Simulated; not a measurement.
Data:

TaTe:
```
TaTe
1.0
    1.81239    -5.08620     0.00000
    1.81239     5.08620     0.00000
    0.00000     0.00000     4.74881
Te Ta
2 2
Direct
  0.63710   0.36290   0.25000
  0.36290   0.63710   0.75000
  0.92228   0.07772   0.25000
  0.07772   0.92228   0.75000
```

This is the PBE-relaxed structure.

Task: All from PBE (plane waves, PAW), unless another level is named. Estimate the electronic character.

Result: metallic (no gap).

Task: Predict the density of states at the Fermi level.

Result: 0.83 states/eV per atom (mean over ±0.08 eV).

Task: Give the formation energy from the elements (no fitted shifts).

Result: 0.11 eV/atom.

Space group Cmcm. The start of the workflow was typed in or built on a structure type; neither database checked (COD, Materials Project) lists it. Whether it is the stable phase at ambient conditions was not checked. The PBE relaxation kept the symmetry of its start; whether a distortion lowers the energy is not shown. The run is not spin-polarised. The references are the lowest solids computed at this level, not always the standard phases. Spin–orbit coupling is left out wherever it is not named.

Potentials: the later of the program's two PAW sets.
